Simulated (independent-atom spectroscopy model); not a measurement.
## Simulated characterisation of Cs₂MgFeC₆N₆

Density 2.902 g/cm³ (from a DFT-relaxed cell); formula mass 502 g/mol; mass fractions Cs 52.9 %, Mg 4.8 %, Fe 11.1 %, C 14.4 %, N 16.7 %.

**Photoelectron survey.** Simulated survey. Each area is atoms × Dirac-Hartree-Slater cross section × dipole angular factor (unpolarised light) × TPP-2M mean free path, with flat transmission and tabulated elemental binding energies, so there are no chemical shifts. The TPP-2M gap parameter is set to 0, which shortens the paths if the solid is an insulator. Listed are full shells bound by more than 14 eV, with kinetic energy above 150 eV and area above 1 % of the strongest (a doublet is listed only if both partners pass the cuts on binding and kinetic energy, and then whole if its stronger partner passes 1 %); Auger lines and the 2s levels of N, O and F are left out, and shallow levels are bands in real solids.

Conditions: photon energy 1486.7 eV, 60° between source and analyser.

```
binding energy (eV)  assignment  relative intensity
               18.0        C 2s                 1.0
               22.7       Cs 5s                 1.4
               49.3       Mg 2p                 1.1
               52.7       Fe 3p                 5.9
               77.5    Cs 4d5/2                21.5
               79.8    Cs 4d3/2                14.9
               88.6       Mg 2s                 2.1
               91.3       Fe 3s                 2.7
              161.3    Cs 4p3/2                17.3
              172.4    Cs 4p1/2                 8.4
              232.3       Cs 4s                 7.1
              284.2        C 1s                18.9
              401.6        N 1s                31.6
              706.8    Fe 2p3/2                23.2
              719.9    Fe 2p1/2                11.8
              726.6    Cs 3d5/2               100.0
              740.5    Cs 3d3/2                68.2
              844.6       Fe 2s                 9.0
             1003.0    Cs 3p3/2                36.2
             1071.0    Cs 3p1/2                15.1
             1211.0       Cs 3s                 8.3
             1303.0       Mg 1s                 9.8
```

**X-ray optical constants.** Calculated from Henke scattering factors for independent atoms, n = 1 − δ + iβ; rough below about 100 eV and near edges. The attenuation length counts photoabsorption alone, and no critical angle is given where β exceeds 0.3 δ.

```
hν (eV)          δ          β  attenuation length (μm)  critical angle (°)
    277  3.317e-03  7.636e-04                    0.466                4.67
  392.4  1.898e-03  6.176e-04                    0.407                   –
  524.9  1.241e-03  4.196e-04                    0.448                   –
  676.8  6.558e-04  1.882e-04                    0.775                2.08
   7470  9.538e-06  9.703e-07                     13.6               0.250
 8047.8  8.299e-06  7.424e-07                     16.5               0.233
   9350  6.204e-06  4.301e-07                     24.5               0.202
  12900  3.270e-06  1.302e-07                     58.7               0.147
17479.3  1.775e-06  4.144e-08                      136               0.108
```

The total electron density is 0.787 per Å³.

**Photon attenuation.** Mixture-rule values, computed from tabulated elemental coefficients (Elam et al. 2002): photoabsorption, coherent and incoherent scattering.

```
hν (keV)  μ/ρ (cm²/g)  half-value layer (mm)  photo (%)  coherent (%)  incoherent (%)
    5.48        409.3                0.00584       99.3           0.7             0.0
    7.39        254.7                0.00938       99.1           0.9             0.0
   8.048        204.8                 0.0117       98.9           1.0             0.0
      10        115.9                 0.0206       98.4           1.5             0.1
      30        6.077                  0.393       90.4           7.6             2.0
      50        7.386                  0.323       95.4           2.9             1.8
      80        2.157                   1.11       89.6           4.5             5.9
     100        1.221                   1.96       84.4           5.4            10.2
     300       0.1492                   16.0       31.0           5.9            63.1
     663      0.07705                   31.0        7.9           2.5            89.6
```
